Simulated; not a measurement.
ScAl₃ (Cu3Au type, Pm-3m) at seven volumes, plane-wave PAW r²SCAN, scaled uniformly. One row is withheld.

| V (Å³/atom) | P (GPa) |
|---|---|
| 15.517 | 10.69 |
| 16.029 | ? |
| 16.540 | 3.04 |
| 17.052 | 0.00 |
| 17.563 | -2.62 |
| 18.075 | -4.86 |
| 18.587 | -6.78 |

Task: Fit the shown pressures and predict the withheld one.

Result: Third-order Birch–Murnaghan: P = (3/2)B₀(x^(7/2) − x^(5/2))[1 + (3/4)(B′ − 4)(x − 1)] with x = (V₀/V)^(2/3). Least squares on the six rows gives V₀ = 17.051 Å³/atom, B₀ = 93.68 GPa, B′ = 4.05. At V = 16.029, x = 1.0421 and P = 6.56 GPa. The run itself gave 6.58 GPa.

The cell was relaxed with r²SCAN under the symmetry of its start. The run is not spin-polarised.

Potentials: the earlier of the program's two PAW sets. The files were generated under PBE; for other functionals the program regenerates the frozen cores, and for LDA and PBEsol the local potential too.
